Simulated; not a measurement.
A run. Input:

Input:
```yaml
crystal:
  lattice:
    - [3.2951008822, 0.0, 0.0]
    - [0.0, 3.2951008822, 0.0]
    - [0.0, 0.0, 3.2951008822]
  atoms:
    - { symbol: Mo, position: [0.5, 0.5, 0.5] }
    - { symbol: Te, position: [0.0, 0.0, 0.0] }
kpoints:
  mp_grid: { grid: [26, 26, 26] }
hamiltonian:
  xc: pbesol
  pseudopotentials: { paw: { folder: ./paw }, kind: paw }
scf:
  occupations: { method: fermi_dirac, width: 0.1 }
elastic: { mode: relaxed_ion, stencil: two_point, amplitude: 0.005, f_tol: 0.0005 }
```

Output (shortened):

```
Pseudopotential: Mo, paw, valence charge 14
Pseudopotential: Te, paw, valence charge 16
Functional definition: PBEsol
Crystal: 2 atoms, lattice volume = 35.777 Å³
Basis set: ecut = 420 eV, 739 PW (Γ), exchange–correlation on 48×48×48 points (8 copies of the dense FFT grid, shifted against one another)
Bands: 19, of which v1, the nominal top of the filled ones, is band 15 counted from 1 (14 counted from 0)
Symmetry: 48 space group operations
Space group: Pm-3m (ITA 221), of the structure as read, at distance tolerance 3.3e-5 Å
k-points: 560 of 17576
SCF iter   1: F=—  HF=-11799.116800 eV  |F-HF|=—  |Δ(HF+E_count)|=         —  Δρ=6.23e-2  dr2=1.83e0  ethr=3.10e-3  ⟨swp⟩=5.9  Hψ=53880  notcnv=0
preconditioner: auto → none
SCF iter   2: F=—  HF=-11798.817919 eV  |F-HF|=—  |Δ(HF+E_count)|=   2.99e-1  Δρ=3.93e-2  dr2=7.53e-1  ethr=3.10e-3  ⟨swp⟩=2.0  Hψ=16997  notcnv=0
SCF iter   3: F=—  HF=-11798.632745 eV  |F-HF|=—  |Δ(HF+E_count)|=   1.85e-1  Δρ=2.41e-3  dr2=1.04e-3  ethr=2.51e-3  ⟨swp⟩=2.1  Hψ=15014  notcnv=0
SCF iter   4: F=—  HF=-11798.633078 eV  |F-HF|=—  |Δ(HF+E_count)|=   3.33e-4  Δρ=4.90e-4  dr2=6.59e-5  ethr=3.48e-6  ⟨swp⟩=2.0  Hψ=22431  notcnv=0
SCF iter   5: F=—  HF=-11798.633054 eV  |F-HF|=—  |Δ(HF+E_count)|=   2.38e-5  Δρ=9.83e-5  dr2=2.30e-6  ethr=2.20e-7  ⟨swp⟩=2.0  Hψ=18083  notcnv=0
SCF iter   6: F=—  HF=-11798.633055 eV  |F-HF|=—  |Δ(HF+E_count)|=   9.65e-7  Δρ=1.17e-5  dr2=2.70e-8  ethr=7.66e-9  ⟨swp⟩=2.0  Hψ=18792  notcnv=0
SCF iter   7: F=—  HF=-11798.633055 eV  |F-HF|=—  |Δ(HF+E_count)|=   8.55e-9  Δρ=1.98e-6  dr2=1.89e-9  ethr=9.00e-11  ⟨swp⟩=2.0  Hψ=15952  notcnv=0
SCF iter   8: F=—  HF=-11798.633055 eV  |F-HF|=—  |Δ(HF+E_count)|=  4.95e-10  Δρ=1.46e-7  dr2=6.36e-12  ethr=6.31e-12  ⟨swp⟩=2.0  Hψ=15385  notcnv=0
SCF iter   9: F=-11798.633055 eV  HF=-11798.633055 eV  |F-HF|=3.64e-12  |Δ(HF+E_count)|=    0.00e0  Δρ=1.60e-8  dr2=4.08e-14  ethr=1.00e-12  ⟨swp⟩=3.7  Hψ=46937  notcnv=0
SCF 1 converged in 9 iterations: F = -11798.633055 eV  dr2 = 4.08e-14
Crystal: 2 atoms, lattice volume = 35.598 Å³
Symmetry: 16 space group operations
k-points: 1470 of 17576
iter 1 solved again at ethr=1.88e-7 eV; its pass at ethr=3.10e-3 eV (dr2=5.65e-5 eV) is discarded
SCF iter   1: F=—  HF=-11798.632061 eV  |F-HF|=—  |Δ(HF+E_count)|=         —  Δρ=3.77e-4  dr2=7.37e-5  ethr=1.88e-7  ⟨swp⟩=3.0  Hψ=170830  notcnv=0
preconditioner: auto → none
SCF iter   2: F=—  HF=-11798.632040 eV  |F-HF|=—  |Δ(HF+E_count)|=   2.08e-5  Δρ=1.46e-4  dr2=4.65e-6  ethr=1.88e-7  ⟨swp⟩=2.0  Hψ=36619  notcnv=0
SCF iter   3: F=—  HF=-11798.632039 eV  |F-HF|=—  |Δ(HF+E_count)|=   6.82e-7  Δρ=4.90e-5  dr2=4.64e-7  ethr=1.55e-8  ⟨swp⟩=1.4  Hψ=34314  notcnv=0
SCF iter   4: F=—  HF=-11798.632040 eV  |F-HF|=—  |Δ(HF+E_count)|=   1.17e-6  Δρ=5.68e-6  dr2=5.64e-9  ethr=1.55e-9  ⟨swp⟩=2.1  Hψ=33702  notcnv=0
SCF iter   5: F=—  HF=-11798.632040 eV  |F-HF|=—  |Δ(HF+E_count)|=   3.14e-9  Δρ=7.31e-7  dr2=1.93e-10  ethr=1.88e-11  ⟨swp⟩=2.2  Hψ=38930  notcnv=0
SCF iter   6: F=—  HF=-11798.632040 eV  |F-HF|=—  |Δ(HF+E_count)|=  1.46e-11  Δρ=8.34e-8  dr2=1.96e-12  ethr=6.44e-13 (applied; sched 1.00e-12)  ⟨swp⟩=2.1  Hψ=38306  notcnv=0
SCF iter   7: F=-11798.632040 eV  HF=-11798.632040 eV  |F-HF|=1.82e-12  |Δ(HF+E_count)|=  3.64e-12  Δρ=2.51e-8  dr2=8.90e-14  ethr=1.00e-12  ⟨swp⟩=5.0  Hψ=108201  notcnv=0
SCF 2 converged in 7 iterations: F = -11798.632040 eV  dr2 = 8.90e-14
Crystal: 2 atoms, lattice volume = 35.956 Å³
iter 1 solved again at ethr=3.18e-10 eV; its pass at ethr=3.10e-3 eV (dr2=9.55e-8 eV) is discarded
SCF iter   1: F=—  HF=-11798.632167 eV  |F-HF|=—  |Δ(HF+E_count)|=         —  Δρ=8.08e-5  dr2=1.03e-7  ethr=3.18e-10  ⟨swp⟩=2.9  Hψ=161994  notcnv=0
preconditioner: auto → none
SCF iter   2: F=—  HF=-11798.632168 eV  |F-HF|=—  |Δ(HF+E_count)|=   5.99e-7  Δρ=4.02e-5  dr2=1.49e-8  ethr=3.18e-10  ⟨swp⟩=2.3  Hψ=36874  notcnv=0
SCF iter   3: F=—  HF=-11798.632168 eV  |F-HF|=—  |Δ(HF+E_count)|=   1.70e-7  Δρ=9.51e-6  dr2=1.05e-9  ethr=4.98e-11  ⟨swp⟩=1.0  Hψ=27930  notcnv=0
SCF iter   4: F=—  HF=-11798.632168 eV  |F-HF|=—  |Δ(HF+E_count)|=   9.95e-9  Δρ=5.22e-7  dr2=6.53e-12  ethr=3.48e-12  ⟨swp⟩=2.1  Hψ=36266  notcnv=0
SCF iter   5: F=—  HF=-11798.632168 eV  |F-HF|=—  |Δ(HF+E_count)|=  3.09e-11  Δρ=4.49e-8  dr2=2.92e-13  ethr=2.18e-14 (applied; sched 1.00e-12)  ⟨swp⟩=2.0  Hψ=39170  notcnv=0
SCF iter   6: F=-11798.632168 eV  HF=-11798.632168 eV  |F-HF|=1.82e-12  |Δ(HF+E_count)|=  3.64e-12  Δρ=6.58e-9  dr2=4.59e-15  ethr=1.00e-12  ⟨swp⟩=4.1  Hψ=92109  notcnv=0
SCF 3 converged in 6 iterations: F = -11798.632168 eV  dr2 = 4.59e-15
Crystal: 2 atoms, lattice volume = 35.777 Å³
Symmetry: 8 space group operations
k-points: 2562 of 17576
iter 1 solved again at ethr=9.58e-8 eV; its pass at ethr=3.10e-3 eV (dr2=2.87e-5 eV) is discarded
SCF iter   1: F=—  HF=-11798.632767 eV  |F-HF|=—  |Δ(HF+E_count)|=         —  Δρ=4.24e-4  dr2=2.62e-5  ethr=9.58e-8  ⟨swp⟩=3.1  Hψ=295610  notcnv=0
preconditioner: auto → none
SCF iter   2: F=—  HF=-11798.632761 eV  |F-HF|=—  |Δ(HF+E_count)|=   6.19e-6  Δρ=1.92e-4  dr2=4.25e-6  ethr=8.72e-8  ⟨swp⟩=1.0  Hψ=48678  notcnv=0
SCF iter   3: F=—  HF=-11798.632760 eV  |F-HF|=—  |Δ(HF+E_count)|=   9.29e-7  Δρ=1.73e-5  dr2=3.37e-8  ethr=1.42e-8  ⟨swp⟩=1.3  Hψ=52115  notcnv=0
SCF iter   4: F=—  HF=-11798.632760 eV  |F-HF|=—  |Δ(HF+E_count)|=   1.05e-7  Δρ=2.42e-6  dr2=1.02e-9  ethr=1.12e-10  ⟨swp⟩=2.2  Hψ=85423  notcnv=0
SCF iter   5: F=—  HF=-11798.632760 eV  |F-HF|=—  |Δ(HF+E_count)|=  1.89e-10  Δρ=2.69e-7  dr2=1.45e-11  ethr=3.41e-12  ⟨swp⟩=2.1  Hψ=65515  notcnv=0
SCF iter   6: F=—  HF=-11798.632760 eV  |F-HF|=—  |Δ(HF+E_count)|=    0.00e0  Δρ=8.05e-8  dr2=1.30e-12  ethr=4.82e-14 (applied; sched 1.00e-12)  ⟨swp⟩=2.0  Hψ=73615  notcnv=0
SCF iter   7: F=-11798.632760 eV  HF=-11798.632760 eV  |F-HF|=0.00e0  |Δ(HF+E_count)|=    0.00e0  Δρ=1.98e-8  dr2=3.47e-14  ethr=1.00e-12  ⟨swp⟩=3.1  Hψ=184213  notcnv=0
SCF 4 converged in 7 iterations: F = -11798.632760 eV  dr2 = 3.47e-14
Crystal: 2 atoms, lattice volume = 35.777 Å³
iter 1 solved again at ethr=1.63e-10 eV; its pass at ethr=3.10e-3 eV (dr2=4.88e-8 eV) is discarded
SCF iter   1: F=—  HF=-11798.632760 eV  |F-HF|=—  |Δ(HF+E_count)|=         —  Δρ=4.72e-5  dr2=5.03e-8  ethr=1.63e-10  ⟨swp⟩=2.7  Hψ=277282  notcnv=0
preconditioner: auto → none
SCF iter   2: F=—  HF=-11798.632760 eV  |F-HF|=—  |Δ(HF+E_count)|=   4.95e-7  Δρ=2.34e-5  dr2=6.39e-9  ethr=1.63e-10  ⟨swp⟩=2.4  Hψ=64413  notcnv=0
SCF iter   3: F=—  HF=-11798.632760 eV  |F-HF|=—  |Δ(HF+E_count)|=   6.92e-8  Δρ=5.71e-6  dr2=4.08e-10  ethr=2.13e-11  ⟨swp⟩=1.0  Hψ=48705  notcnv=0
SCF iter   4: F=—  HF=-11798.632760 eV  |F-HF|=—  |Δ(HF+E_count)|=   4.33e-9  Δρ=5.10e-7  dr2=4.58e-12  ethr=1.36e-12  ⟨swp⟩=2.2  Hψ=62830  notcnv=0
SCF iter   5: F=—  HF=-11798.632760 eV  |F-HF|=—  |Δ(HF+E_count)|=  3.64e-11  Δρ=3.35e-8  dr2=1.52e-13  ethr=1.53e-14 (applied; sched 1.00e-12)  ⟨swp⟩=2.1  Hψ=66035  notcnv=0
SCF iter   6: F=-11798.632760 eV  HF=-11798.632760 eV  |F-HF|=3.64e-12  |Δ(HF+E_count)|=  3.64e-12  Δρ=2.88e-9  dr2=9.08e-16  ethr=1.00e-12  ⟨swp⟩=4.0  Hψ=158841  notcnv=0
SCF 5 converged in 6 iterations: F = -11798.632760 eV  dr2 = 9.08e-16
SCF converged after 9 iterations
Free energy (F): -11798.633055 eV
Harris-Foulkes:  -11798.633055 eV  (|F-HF|=3.64e-12)
Internal energy: -11798.579852 eV  (E = F + TS)
E sigma→0 (E₀):  -11798.606453 eV
Entropy (-TS):   -0.053204 eV (-26.602 meV/atom)
Fermi energy:    19.338092 eV
--- Per-component energies (eV) ---
  E_band       = -188.271219
  E_kinetic    = 599.561971
  E_local      = -1843.262620  (includes V_loc(G=0)·N_el)
  E_nonlocal   = 221.571760
  E_hartree    = 858.535039
  E_xc         = -298.354407
  E_vxc        = -323.426444  (∫ρ·V_xc dr)
  E_paw        = -7750.031408  (= ΣΔE_a)
  E_vpaw       = -559.786094  (= ΣTr[D̂ρ^β])
  E_aug_tail   = 0.000129  (compensation charges beyond the density's cutoff)
  E_ewald      = -3587.184427
  E_core_change = 0.584111  (= ΣΔE_core)
  E_smearing   = -0.053204  (= −TS)
  E_closure    = 0.000000  (closes the sum)
  Σ components = -11798.633055   (vs F -11798.633055, Δ=0.00e0)
  [band-id]    e_kinetic+e_local+e_nonlocal+2·e_hartree+e_vxc+e_vpaw+e_augmentation_tail = -188.271220   (vs E_band -188.271219, Δ=-6.21e-7)
--- Forces (eV/Å), atoms counted from 1 ---
  atom   1  Mo     0.00000000     0.00000000     0.00000000
  atom   2  Te     0.00000000     0.00000000     0.00000000
  max |Σ_I F_I| component: 0.0 eV/Å
--- Stress (GPa, compression-positive) ---
        0.046902       0.000000       0.000000
        0.000000       0.046902       0.000000
        0.000000       0.000000       0.046902
  P = ⅓ Tr σ = 0.0469 GPa (0.469 kbar)
--- Band table (eV; the first three rows and the last of 560) ---
  k-point 0: bands = ["-41.4848", "-18.4737", "-18.4737", "-18.4268", "-18.4268", "-18.4268", "-15.5658", "-15.5658", "-15.5658", "4.2487", "16.0536", "16.0536", "18.3537", "18.3537", "18.3537", "19.7280", "19.7280", "19.7280", "23.9000"]
  k-point 1: bands = ["-41.4846", "-18.4737", "-18.4731", "-18.4272", "-18.4272", "-18.4268", "-15.5686", "-15.5652", "-15.5652", "4.2690", "15.9891", "16.0623", "18.2636", "18.2636", "18.3247", "19.7296", "19.8349", "19.8349", "24.0074"]
  k-point 2: bands = ["-41.4841", "-18.4736", "-18.4712", "-18.4283", "-18.4283", "-18.4268", "-15.5768", "-15.5637", "-15.5637", "4.3295", "15.7850", "16.0883", "18.0497", "18.0497", "18.2770", "19.7343", "20.0993", "20.0993", "24.2902"]
  k-point 559: bands = ["-41.4489", "-18.4771", "-18.4771", "-18.4771", "-18.4026", "-18.4026", "-15.6657", "-15.6657", "-15.6657", "9.2757", "12.3278", "12.3278", "12.3278", "21.2693", "21.2693", "21.3918", "21.3918", "21.3918", "23.9786"]
--- Elastic constants: 2 strain directions × 2 members + reference (group order 48) ---
  dense FFT box of the reference and of every strained cell: 24×24×24
  strains applied: 11, 23; error gains: componentwise 1.00 (the most a stress slope's error grows in a printed constant), spectral 1.73 (1 for all six strains …
  C = ∂σ_k/∂η_j (tension-positive GPa; Voigt order 11 22 33 23 13 12):
       340.969     90.402     90.402      0.000      0.000      0.000
        90.402    340.969     90.402      0.000      0.000      0.000
        90.402     90.402    340.969      0.000      0.000      0.000
         0.000      0.000      0.000    105.990      0.000      0.000
         0.000      0.000      0.000      0.000    105.990      0.000
         0.000      0.000      0.000      0.000      0.000    105.990
  reference stress σ⁰ (GPa):     -0.047     -0.047     -0.047      0.000      0.000      0.000
  C* (energy form; C + prestress term) asymmetry max|C*_kj − C*_jk| = 7.105e-14 GPa — a small one proves nothing (zero by symmetry where the batch's group is …
  moduli (Voigt/Reuss/Hill, GPa): K = 173.92/173.92/173.92   G = 113.71/112.95/113.33   E = 279.32   ν = 0.232
  mechanically stable: yes (min eigenvalue of sym C = 105.99 GPa)
  where every solve meets its electron count the energy-path curvature estimates C_jj along a normal strain and C_jj − ¼(σ⁰_aa + σ⁰_bb) along a shear (ab), of …
  strain η (Voigt 11):  stress-route row diagonal C_11 = 340.97 GPa, energy-path curvature d²(F+E_count+ΔE)/dδ²/Ω₀ = 340.93 GPa
         δ    σ_11 (GPa)             F (eV)   n_scf  n_hpsi   n_pw
    -5.000e-3      -1.7818      -11798.6320402       7  484168    739   relax 0 steps, max|allowed force component| 0.0 eV/Å
     5.000e-3       1.6279      -11798.6321679       6  417577    739   relax 0 steps, max|allowed force component| 0.0 eV/Å
  strain η (Voigt 23):  stress-route row diagonal C_44 = 105.99 GPa, energy-path curvature d²(F+E_count+ΔE)/dδ²/Ω₀ = 106.01 GPa
         δ    σ_23 (GPa)             F (eV)   n_scf  n_hpsi   n_pw
    -5.000e-3      -0.5299      -11798.6327603       7  845745    739   relax 0 steps, max|allowed force component| 0.0 eV/Å
     5.000e-3       0.5299      -11798.6327603       6  718590    739   relax 0 steps, max|allowed force component| 0.0 eV/Å
```

Cost: around 4 core-minutes (rough) on shared cores.

The start of the workflow was typed in or built on a structure type; neither database checked (COD, Materials Project) lists it. Whether it is the stable phase at ambient conditions was not checked. The PBEsol relaxation kept the symmetry of its start; of distortions, only those at the zone centre were tested. The run is not spin-polarised. Its formation energy is positive at this level, so the cell may be metastable or incomplete. As this level gives no gap, shear constants depend on the k-mesh and smearing (Fermi–Dirac, 0.1 eV here). Scalar-relativistic: spin–orbit coupling is off unless named, which matters more the heavier the elements.

Potentials: the earlier of the program's two PAW sets. The files were generated under PBE; for other functionals the program regenerates the frozen cores, and for LDA and PBEsol the local potential too.

The program is a plane-wave DFT code.
